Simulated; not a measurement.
MgS in space group P4_2/mnm (No. 136; Mg on 4g, S on 4f) under volume change, PBE (plane waves, PAW), shape and atoms relaxed at each volume.

```json
[
 {"V (Å³/atom)": "21.948", "E − E(relaxed) (meV/atom)": "33.4", "P (GPa)": "5.07", "gap on the k-mesh (eV)": "3.64"},
 {"V (Å³/atom)": "22.672", "E − E(relaxed) (meV/atom)": "…", "P (GPa)": "…", "gap on the k-mesh (eV)": "…"},
 {"V (Å³/atom)": "23.395", "E − E(relaxed) (meV/atom)": "…", "P (GPa)": "…", "gap on the k-mesh (eV)": "…"},
 {"V (Å³/atom)": "24.119", "E − E(relaxed) (meV/atom)": "0.0", "P (GPa)": "0.00", "gap on the k-mesh (eV)": "3.35"},
 {"V (Å³/atom)": "24.842", "E − E(relaxed) (meV/atom)": "3.2", "P (GPa)": "-1.39", "gap on the k-mesh (eV)": "3.24"},
 {"V (Å³/atom)": "25.566", "E − E(relaxed) (meV/atom)": "12.2", "P (GPa)": "-2.60", "gap on the k-mesh (eV)": "3.13"},
 {"V (Å³/atom)": "26.289", "E − E(relaxed) (meV/atom)": "26.4", "P (GPa)": "-3.65", "gap on the k-mesh (eV)": "3.01"}
]
```

**Question.** Some entries are withheld; supply them.

**Answer.** 
- 22.672, E − E(relaxed) (meV/atom): 14.4
- 22.672, P (GPa): 3.30
- 22.672, gap on the k-mesh (eV): 3.56
- 23.395, E − E(relaxed) (meV/atom): 3.5
- 23.395, P (GPa): 1.57
- 23.395, gap on the k-mesh (eV): 3.46

**Question.** What does a third-order Birch–Murnaghan fit give for V₀, B₀ and B′?

**Answer.** V₀ = 24.13 Å³/atom, B₀ = 48.1 GPa, B′ = 2.5.

**Question.** How does the gap respond to pressure near equilibrium?

**Answer.** dE_g/d ln V ≈ -3.6 eV, so dE_g/dP = −(dE_g/d ln V)/B₀ ≈ 74 meV/GPa (for the gap sampled on this mesh).

The start of the workflow was typed in or built on a structure type; neither database checked (COD, Materials Project) lists it. COD files the formula under space group No. 225. Its standing as an ambient phase is unchecked. The cell was relaxed with PBE under the symmetry of its start; its stability against distortions is not shown here.

Potentials: the earlier of the program's two PAW sets.
